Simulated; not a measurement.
MnNi3:
```
MnNi3
1.0
    3.54906     0.00000     0.00000
    0.00000     3.54906     0.00000
    0.00000     0.00000     3.54906
Mn Ni
1 3
Direct
  0.00000   0.00000   0.00000
  0.00000   0.50000   0.50000
  0.50000   0.00000   0.50000
  0.50000   0.50000   0.00000
```
The run started spin-polarised and ended ferromagnetic.

Relaxed with r²SCAN. Special points in fractions of this cell's reciprocal vectors: Γ (0.000, 0.000, 0.000); X (0.000, 0.500, 0.000); M (0.500, 0.500, 0.000); R (0.500, 0.500, 0.500).

List the band energies nearest the Fermi level at these points for plane-wave PAW r²SCAN.

In eV from the Fermi level; about four levels below and three above (degenerate sets whole), none deeper than 8.9 eV; … stands for higher levels left out; points with the same levels are listed once.

```json
[
 {"k": "Γ ↑", "below": "-0.61 -0.61 -0.24 -0.24 -0.24", "above": "2.59 2.59 2.59"},
 {"k": "X ↑", "below": "-1.15 -1.10 -0.89 -0.24", "above": "8.02 8.02 8.10 8.10"},
 {"k": "M ↑", "below": "-1.78 -1.54 -1.54 -1.45", "above": "0.70 0.70 1.32"},
 {"k": "R ↑", "below": "-0.25 -0.25 -0.25 -0.24", "above": "…"},
 {"k": "Γ ↓", "below": "-1.25 -1.25 -1.25 -0.53 -0.53", "above": "0.46 0.86 0.86 0.86"},
 {"k": "X ↓", "below": "-0.74 -0.68 -0.68 -0.19", "above": "0.86 1.60 1.60"},
 {"k": "M ↓", "below": "-1.08 -0.82 -0.79 -0.15", "above": "1.88 1.88 2.08 2.08"},
 {"k": "R ↓", "below": "-0.68 -0.44 -0.44 -0.44", "above": "0.59 0.59 0.59"}
]
```

Space group Pm-3m (Cu3Au type). The workflow started from a Materials Project entry (that database holds measured and hypothetical structures alike); the Crystallography Open Database files this formula in space group No. 221, but the cells were not matched. Its standing as an ambient phase is unchecked. Symmetry was held in the r²SCAN relaxation; whether a distortion lowers the energy is not shown. Spin order of the final state: ferromagnetic, chosen from 5 collinear starts compared on coarse meshes (ties went to the first, and starts can fall back to one state), not a proven ground state. Other orbital occupations within this spin state were not tried. For itinerant 3d metals, meta-GGAs of the SCAN family and hybrids are commonly reported to give too large moments.

Potentials: the later of the program's two PAW sets.
